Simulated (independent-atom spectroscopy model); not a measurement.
**PrAlH₆: photoelectron survey**

Material: PrAlH₆, density 3.842 g/cm³ (from a DFT-relaxed cell). Peak areas are calculated for a homogeneous solid (computed cross sections, dipole angular factors, TPP-2M paths, tabulated binding energies of the elements, no chemical shifts). The TPP-2M gap parameter is set to 0, which shortens the paths if the solid is an insulator. Listed are full shells bound by more than 14 eV, with kinetic energy above 150 eV and area above 1 % of the strongest (a doublet is listed only if both partners pass the cuts on binding and kinetic energy, and then whole if its stronger partner passes 1 %); Auger lines and the 2s levels of N, O and F are left out, and shallow levels are bands in real solids.

Conditions: photon energy 1486.7 eV, 54.7° between source and analyser.

```
binding energy (eV)  assignment  relative intensity
               22.3       Pr 5p                 4.4
               37.4       Pr 5s                 1.5
               72.6       Al 2p                 3.3
              115.1       Pr 4d                45.4
              117.8       Al 2s                 4.6
              217.6    Pr 4p3/2                18.1
              236.3    Pr 4p1/2                 8.6
              304.5       Pr 4s                 7.0
              928.8    Pr 3d5/2               100.0
              948.3    Pr 3d3/2                67.3
```

No peak is listed for H: its lines are not excited, lie outside the range or fall under the cut.
